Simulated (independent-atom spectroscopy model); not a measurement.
## Electron backscattering and penetration of CsVO₃

Material: CsVO₃, density 3.974 g/cm³ (from a DFT-relaxed cell). Monte Carlo simulation with 6000 electron tracks, free-atom Dirac elastic cross sections and the Joy-Luo stopping power; no straggling, secondaries or channelling.

Beam tilt 0° from the normal.

| beam (keV) | backscatter coefficient | mean exit energy / beam energy | depth holding 99 % of tracks (nm) | median deposition depth (nm) | radius holding 90 % of exits (nm) |
| --- | --- | --- | --- | --- | --- |
| 2 | 0.29 | 0.69 | 65 | 20 | 32 |
| 15 | 0.32 | 0.71 | 1500 | 450 | 800 |
| 50 | 0.32 | 0.70 | 11000 | 3300 | 6100 |

Run: 2.2 s of CPU time on 1 thread of Intel(R) Xeon(R) Processor @ 2.60GHz (shared host), peak memory 0.87 GiB.
